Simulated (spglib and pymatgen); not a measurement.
Data:

```
Na
1.0
    3.70038     0.00000     0.00000
   -1.85019     3.20462     0.00000
    0.00000     0.00000    12.53732
Na
4
Direct
  0.00000   0.00000   0.00000
  0.00000   0.00000   0.50000
  0.33333   0.66667   0.25000
  0.66667   0.33333   0.75000
```

### Question
Determine the space group and list the independent atoms.

### Answer
Hexagonal, point group 6/mmm, Pearson symbol hP4; the primitive cell holds 4 atoms. Sites, in one of the equivalent choices of origin:

Space group P6₃/mmc (No. 194); a = 3.7004 Å, b = 3.7004 Å, c = 12.5373 Å, α = 90.00°, β = 90.00°, γ = 120.00°

```
atom  site  symmetry       x       y       z
----  ----  --------  ------  ------  ------
Na      2a      -3m.  0.0000  0.0000  0.0000
Na      2c      -6m2  0.3333  0.6667  0.2500
```

Coordinates from mp-982370 of the Materials Project (computed, not measured). Worked out with spglib and pymatgen to 0.01 Å.
